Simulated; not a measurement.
# ThRh3 in the AuCu3-type structure

**What was measured.** A cell as deposited of cubic ThRh3 (space group Pm-3m), temperature not stated, from the Crystallography Open Database (1975), has a = 4.146 Å and 17.82 Å³/atom.

Method: r²SCAN, scalar-relativistic; no spin polarisation; PAW, 500 eV, 8×8×8 k-mesh, Gaussian smearing of 0.05 eV; PAW files: the program's generated set soft_2.

```xyz
4
Lattice="4.1032 0.0000 0.0000 0.0000 4.1032 0.0000 0.0000 0.0000 4.1032" Properties=species:S:1:pos:R:3 pbc="T T T"
Th    0.0000    0.0000    0.0000
Rh    0.0000    2.0516    2.0516
Rh    2.0516    2.0516    0.0000
Rh    2.0516    0.0000    2.0516
```

The start was a prototype's sites filled with these elements; the Crystallography Open Database holds the compound in this structure.

The cell above was scaled in volume, its shape and atoms being fixed by the lattice's symmetry. Energies are counted from the cell above.

Cell and atoms are those of this level's equilibrium.

| V (Å³/atom) | ΔE (meV/atom) | P (GPa) |
| --- | --- | --- |
| 16.92 | 4.0 | 3.8 |
| 17.27 | 0.0 | 0.0 |
| 17.62 | 3.8 | -3.4 |
| 17.96 | 14.6 | -6.5 |
| 18.48 | 42.3 | -10.5 |

(1) What do the points give for the equilibrium volume, the bulk modulus and its pressure derivative (third-order Birch–Murnaghan)?

Answer:

(1) V0 = 17.27 Å³/atom, B0 = 181 GPa, B0′ = 4.7.

B0·V0 = 181.4 GPa × 17.27 Å³ = 19.55 eV/atom sets the scale: near the minimum ΔE ≈ ½ B0 V0 x², with x = V/V0 − 1, and a pressure of 1.8 GPa squeezes the volume by about 1 %. At the ends of the curve: x = −2.0 % predicts 3.9 meV/atom and the run gives 4.0; x = +7.0 % predicts 48.1 meV/atom and the run gives 42.3. The curve is steeper than the parabola on the compressed side and flatter on the expanded side: the bulk modulus rises with pressure.

**Against experiment.** r²SCAN gives 4.103 Å and 17.27 Å³/atom, −3.1 % in volume (−1.0 % in length) from the database's cell. The static lattice lacks zero-point motion and thermal expansion, roughly 0.4 to 1.0 % in volume at 300 K (room temperature assumed) by Grüneisen's rule, γ·3k_BT/(B0·V0) with γ of 1 to 2.5; that is too little for this miss. Spin–orbit coupling, left out, also moves the volume of such heavy elements' compounds. The database's entry may also be off.

No spin–orbit coupling, a notable omission for heavy elements. The run is a metal.

Timing: 5 of the runs behind this (r2SCAN single point; inputs of 4 atoms) took 3.5 to 18 s of wall time each (median 4.2 s), on 4 threads of Arm Neoverse V1. Launch command: `dft run input.yaml --threads 4 --pin off --max-ram 8192MiB --backend cpu --events-out ev --progress --plain --runs-dir out`. The hosts were shared, so the times are rough. The program was a development build.
